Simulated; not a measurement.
B2O3:
```yaml
crystal:
  lattice:
    - [4.34438, 0.00000, 0.00000]
    - [-2.17219, 3.76234, 0.00000]
    - [0.00000, 0.00000, 8.39031]
  atoms:
    - { symbol: B, position: [0.77021, 0.60263, 0.77530] }
    - { symbol: B, position: [0.39737, 0.16758, 0.10863] }
    - { symbol: B, position: [0.83242, 0.22979, 0.44197] }
    - { symbol: B, position: [0.60263, 0.77021, 0.22470] }
    - { symbol: B, position: [0.16758, 0.39737, 0.89137] }
    - { symbol: B, position: [0.22979, 0.83242, 0.55803] }
    - { symbol: O, position: [0.14388, 0.54589, 0.46196] }
    - { symbol: O, position: [0.45411, 0.59799, 0.79530] }
    - { symbol: O, position: [0.40201, 0.85612, 0.12863] }
    - { symbol: O, position: [0.54589, 0.14388, 0.53804] }
    - { symbol: O, position: [0.59799, 0.45411, 0.20470] }
    - { symbol: O, position: [0.85612, 0.40201, 0.87137] }
    - { symbol: O, position: [0.00000, 0.84023, 0.66667] }
    - { symbol: O, position: [0.15977, 0.15977, 0.00000] }
    - { symbol: O, position: [0.84023, 0.00000, 0.33333] }
```

Relaxed with r²SCAN. Special points in fractions of this cell's reciprocal vectors: Γ (0.000, 0.000, 0.000); M (0.500, 0.000, 0.000); K (0.333, 0.333, 0.000); A (0.000, 0.000, 0.500); L (0.500, 0.000, 0.500); H (0.333, 0.333, 0.500).

Problem. List the band energies nearest the valence-band maximum at these points for plane-wave PAW r²SCAN.

Solution. In eV from the valence-band maximum; about four levels below and three above (degenerate sets whole), none deeper than 8.9 eV; points with the same levels are listed once.

```
k                          below           above
-  -----------------------------  --------------
Γ        -0.47 -0.47 -0.32 -0.31  7.44 7.70 7.70
M        -0.23 -0.19 -0.13 -0.05  7.83 8.90 9.39
K  -0.38 -0.38 -0.12 -0.11 -0.11  8.41 8.41 9.60
A        -0.54 -0.54 -0.24 -0.24  7.35 7.35 8.15
L        -0.23 -0.12 -0.07 -0.05  7.78 8.95 9.59
H  -0.40 -0.40 -0.32 -0.08 -0.08  8.11 9.08 9.08
```

Space group P3_121. The workflow started from a Materials Project entry (that database holds measured and hypothetical structures alike); the Crystallography Open Database files this formula in space group No. 152, but the cells were not matched. Its standing as an ambient phase is unchecked. The r²SCAN relaxation kept the symmetry of its start; its stability against distortions is not shown here.

Potentials: the later of the program's two PAW sets.
